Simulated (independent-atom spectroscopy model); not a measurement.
Simulated: angle-resolved photoelectron peak ratio of a uniform film on a substrate, with effective attenuation lengths from TPP-2M inelastic mean free paths (nominal band gaps) corrected for elastic scattering by the single-scattering albedo, Dirac-Hartree-Slater cross sections, magic-angle geometry in the dipole approximation. Angles are from the surface normal. Film CoSi₂ (4.7 g/cm³) on GaN (6.15 g/cm³), photon energy 1253.6 eV, peaks Co 2p3/2 (film) and Ga 3p3/2 (substrate).

Attenuation lengths: 0.895 nm for the film peak in the film, 1.88 nm for the substrate peak in the film and 1.76 nm in the substrate.

Problem. The model is R = R∞·[1 − exp(−d/(L_f cos θ))]/exp(−d/(L_s cos θ)), with L_f and L_s the lengths of the film and substrate peaks in the film, and R∞ = 1.739 the ratio of the two bulk signals. How thick is the film?

```tsv
emission angle (°)	film/substrate ratio
0	10.4
10	10.7
20	11.7
30	13.9
40	18.4
45	22.4
50	29.0
55	40.9
```

Solution. d = 3.4 nm. At normal emission 1 − exp(−d/L_f) = 0.978 and exp(−d/L_s) = 0.163, which gives R ≈ 10.4.
